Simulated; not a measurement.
A starting guess for La:

```xyz
2
Lattice="3.7500 0.0000 0.0000 -1.8750 3.2476 0.0000 0.0000 0.0000 6.0700" Properties=species:S:1:pos:R:3 pbc="T T T"
La     0.0000     2.1651     1.5175
La     1.8750     1.0825     4.5525
```

Question: What pressure does plane-wave PAW PBEsol find here?

Answer: -1.8 GPa.

Question: Cell and atoms are relaxed under the start's symmetry. What changes?

Answer: The volume shrinks by 7.1 % and the energy changes by -15 meV/atom; space group P6_3/mmc. Structure at the end of this first relaxation, on a coarse k-mesh:
```xyz
2
Lattice="3.6435 0.0000 0.0000 -1.8218 3.1554 0.0000 0.0000 0.0000 5.9745" Properties=species:S:1:pos:R:3 pbc="T T T"
La     0.0000     2.1036     1.4936
La     1.8218     1.0518     4.4809
```

The workflow started from an entry of the Crystallography Open Database (COD). Its sites differ from those of the usual phase in this space group: another stacking or structure type. The PBEsol relaxation kept the symmetry of its start; its stability against distortions is not shown here. Spin–orbit coupling is left out wherever it is not named.

Potentials: the earlier of the program's two PAW sets. The files were generated under PBE; for other functionals the program regenerates the frozen cores, and for LDA and PBEsol the local potential too.
